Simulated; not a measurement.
# Gradients around a point defect in CaF2 with Ga replacing Ca

Defect: Ga replacing Ca, cell charge +1, 24 atoms; a supercell of CaF2 (fluorite type, Fm-3m) built from a measured structure from the Crystallography Open Database (COD), with all atoms left at the host's positions.

Space group Fm-3m (No. 225); a = 10.9240 Å.

| site | Wyckoff | site symmetry | x | y | z |
| --- | --- | --- | --- | --- | --- |
| Ga | 4a | m-3m | 0.0000 | 0.0000 | 0.0000 |
| Ca2 | 24d | m.mm | 0.2500 | 0.2500 | 0.0000 |
| Ca8 | 4b | m-3m | 0.5000 | 0.5000 | 0.5000 |
| F9 | 32f | .3m | 0.1250 | 0.1250 | 0.1250 |
| F12 | 32f | .3m | 0.6250 | 0.3750 | 0.3750 |

One atom of each set is listed; the run and its k-mesh use a cell of 24 atoms with edges of 7.72, 7.72, 7.72 Å.

Level of theory: DFT, PBE, plane waves and PAW, scalar-relativistic, 420 eV cutoff, Γ-centred 3×3×3 k-points, Fermi–Dirac smearing 0.01 eV, cell charge +1.

Conventions: |V_zz| ≥ |V_yy| ≥ |V_xx|, η = (V_xx − V_yy)/V_zz, C_Q = eQV_zz/h.

A dash for C_Q marks nuclei without such a moment.

Q: What gradients do the nuclei at and around the defect feel?

A: The run is not spin-polarised.

```json
{"site": "Ga", "atoms alike": "1", "distance (Å)": "0.00", "to the next image (Å)": "7.72", "V_zz (10²¹ V/m²)": "0.00", "η": "–", "C_Q (MHz)": "0"}
{"site": "F9", "atoms alike": "8", "distance (Å)": "2.37", "to the next image (Å)": "5.95", "V_zz (10²¹ V/m²)": "8.34", "η": "0.00", "C_Q (MHz)": "–"}
{"site": "Ca2", "atoms alike": "6", "distance (Å)": "3.86", "to the next image (Å)": "3.86", "V_zz (10²¹ V/m²)": "-0.72", "η": "0.53", "C_Q (MHz)": "0.710"}
{"site": "F12", "atoms alike": "8", "distance (Å)": "4.53", "to the next image (Å)": "4.53", "V_zz (10²¹ V/m²)": "0.15", "η": "0.00", "C_Q (MHz)": "–"}
{"site": "Ca8", "atoms alike": "1", "distance (Å)": "5.46", "to the next image (Å)": "5.46", "V_zz (10²¹ V/m²)": "0.00", "η": "–", "C_Q (MHz)": "0"}
```

In the pure host every site is cubic and has no gradient, so all of these come from the defect and its images.

The impurity has 8 F at 2.37 Å.

The defect repeats with the cell of 24 atoms, so it feels its images. Ca2, F12 and Ca8 lie about as near to a second image as to the first, so V_zz and η there (zeros too) aren't those beside a lone defect. A uniform background compensates the cell's charge. The neighbours have not yet relaxed around the defect (largest force 1.5 eV/Å), and relaxing can change the values around it severalfold.

The run behind this (24 atoms in its input) needed 18 s of wall time on one thread of Arm Neoverse V2. The command was `dft run input.yaml --threads 1 --pin off --max-ram 2560MiB --backend cpu --events-out ev --progress --plain --runs-dir out`. The machine was shared, so the time is rough. The program was a development build.
